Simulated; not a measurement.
SiC:
```xyz
2
Lattice="0.0000 2.1785 2.1785 2.1785 0.0000 2.1785 2.1785 2.1785 0.0000" Properties=species:S:1:pos:R:3 pbc="T T T"
Si     3.2677     3.2677     3.2677
C      0.0000     0.0000     0.0000
```

Relaxed with PBEsol. Special points in fractions of this cell's reciprocal vectors: Γ (0.000, 0.000, 0.000); X (0.500, 0.000, 0.500); U (0.625, 0.250, 0.625); K (0.375, 0.375, 0.750); L (0.500, 0.500, 0.500); W (0.500, 0.250, 0.750).

**Question.** List the band energies nearest the valence-band maximum at these points for plane-wave PAW PBEsol.

**Answer.** In eV from the valence-band maximum; about four levels below and three above (degenerate sets whole), none deeper than 8.9 eV; … stands for higher levels left out; points with the same levels are listed once.

```json
[
 {"k": "Γ", "below": "0.00 0.00 0.00", "above": "6.17 …"},
 {"k": "X", "below": "-7.84 -3.22 -3.22", "above": "1.24 4.21 …"},
 {"k": "U", "below": "-7.31 -5.61 -2.62", "above": "3.00 7.68 …"},
 {"k": "L", "below": "-8.61 -1.06 -1.06", "above": "5.37 …"},
 {"k": "W", "below": "-7.05 -5.06 -4.75", "above": "5.12 9.36 …"}
]
```

Space group F-43m (zinc blende). The PBEsol relaxation kept the symmetry of its start.

Potentials: the earlier of the program's two PAW sets. The files were generated under PBE; for other functionals the program regenerates the frozen cores, and for LDA and PBEsol the local potential too.
